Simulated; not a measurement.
La₄MgNiO₈: Field gradients at the nuclei

The cell is a Materials Project structure (computed, not necessarily an observed phase), atoms as given.

```cif
data_La4MgNiO8
_symmetry_space_group_name_H-M 'Cmmm'
_symmetry_Int_Tables_number 65
_cell_length_a 5.5406
_cell_length_b 12.5311
_cell_length_c 5.5363
_cell_angle_alpha 90.000
_cell_angle_beta 90.000
_cell_angle_gamma 90.000
loop_
_atom_site_label
_atom_site_type_symbol
_atom_site_symmetry_multiplicity
_atom_site_Wyckoff_symbol
_atom_site_fract_x
_atom_site_fract_y
_atom_site_fract_z
La1 La 4 i 0.5000 0.6367 0.0000
La3 La 4 j 0.5000 0.8633 0.5000
Mg Mg 2 b 0.5000 0.0000 0.0000
Ni Ni 2 d 0.0000 0.0000 0.5000
O7 O 4 i 0.5000 0.8213 0.0000
O9 O 8 o 0.2514 0.0000 0.2490
O11 O 4 j 0.5000 0.3211 0.5000
```

One atom of each set is listed; the run and its k-mesh use a cell of 14 atoms with edges of 6.85, 6.85, 5.54 Å.

Computed with an electronic-structure code: DFT, PBE+U (U = 5.0 eV on Ni d), plane waves and PAW, scalar-relativistic, collinear spin, 420 eV cutoff, Γ-centred 4×4×4 k-points, Fermi–Dirac smearing 0.02 eV. Start moments as typed (μB): 2 on each Ni, none on the rest.

C_Q = eQV_zz/h, which is 24.18 MHz for Q = 1 b and V_zz = 10²¹ V/m²; η = (V_xx − V_yy)/V_zz.

¹³⁹La: I = 7/2, Q = 206.0 mb; ²⁵Mg: I = 5/2, Q = 199.4 mb; ⁶¹Ni: I = 3/2, Q = 162.0 mb; O-17: I = 5/2, Q = -25.58 mb. Quadrupole moments are those of Pyykkö's year-2017 table.

| site | atoms | first shell | V_xx, V_yy, V_zz (10²¹ V/m²) | η | C_Q (MHz) |
| --- | --- | --- | --- | --- | --- |
| La1 | 2 | 9 O at 2.31–2.82 Å | 8.46, 8.74, -17.20 | 0.02 | -85.7 |
| La3 | 2 | 9 O at 2.31–2.82 Å | 8.27, 8.35, -16.62 | 0.00 | -82.8 |
| Mg | 1 | 6 O at 1.95–2.24 Å | -1.52, -1.53, 3.05 | 0.00 | 14.7 |
| Ni | 1 | 6 O at 1.97–2.24 Å | -5.32, -5.32, 10.64 | 0.00 | 41.7 |
| O7 | 2 | 1 Mg at 2.24 Å, 1 La at 2.31 Å, angle 180°; also 4 La at 2.82 Å | 1.42, 1.45, -2.87 | 0.01 | 1.77 |
| O9 | 4 | 1 Mg at 1.95 Å, 1 Ni at 1.97 Å, angle 180°; also 4 La at 2.60 Å | 0.18, 0.34, -0.51 | 0.31 | 0.316 |
| O11 | 2 | 1 Ni at 2.24 Å, 1 La at 2.31 Å, angle 180°; also 4 La at 2.82 Å | 0.57, 0.58, -1.15 | 0.00 | 0.710 |

At La1 and La3 V_zz points along its shortest bond, to O (within 1°) in each case. At O7 and O11 V_zz points along the line of its two bonds (within 1°) in each case.

The program didn't check the stability of this electronic state in full, so a lower one may lie near. Without spin–orbit coupling (the program notes it for La) the gradients can shift by some per cent, and by up to a factor of two, as the program warns. With these PAW files V_zz is typically within 2 to 3 % of all-electron values, but misses above 10 % occur on Ni. All moments are parallel here, as the start or the cell imposes; many such compounds order antiparallel, where fields and spin densities carried over to other atoms largely cancel. The magnetic order is the one that the run reached from its start moments, not necessarily the measured one.

Time and hardware: the run behind this (14 atoms in its input) took 6.7 min of wall time on one thread of Arm Neoverse N1, with a peak memory of 1.2 GiB. Launch command: `dft run input.yaml --threads 1 --pin off --max-ram 3072MiB --backend cpu --events-out ev --progress --plain --runs-dir out`. The host was shared, so the time is rough. The program was a development build.
